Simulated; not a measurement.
SrZrO₃ in space group P4mm (No. 99; Sr on 1b, Zr on 1a, O on 1a, O on 2c) at seven volumes, PBEsol (plane waves, PAW), shape and atoms relaxed at each. One row is withheld.

```
V (Å³/atom)  P (GPa)
-----------  -------
12.896         17.27
13.321         10.52
13.746             ?
14.171         -0.01
14.596         -3.91
15.022         -6.80
15.447         -7.88
```

Q: Fit the shown pressures and predict the withheld one.

A: P = (3/2)B₀(x^(7/2) − x^(5/2))[1 + (3/4)(B′ − 4)(x − 1)] with x = (V₀/V)^(2/3). Least squares on the six rows gives V₀ = 14.153 Å³/atom, B₀ = 133 GPa, B′ = 7.58. At V = 13.746, x = 1.0196 and P = 4.33 GPa. The run itself gave 4.78 GPa. The equation fits poorly because the cell changes shape as it expands: a and c are 4.11 and 4.19 Å at 14.171 Å³/atom, but 4.15 and 4.48 Å at 15.447. B₀ and B′ are thus parameters of this wide fit, not reliable elastic properties at zero pressure.

The first step of the workflow began from a Materials Project structure, measured or hypothetical; the Crystallography Open Database copy checked does not list it. COD files the formula under space group No. 62, 63, 221, so this cell is another polymorph or a model. Its standing as an ambient phase is unchecked. Symmetry was held in the PBEsol relaxation. At this level the phase is dynamically unstable (imaginary phonons). No spin polarisation was allowed.

Potentials: the later of the program's two PAW sets.
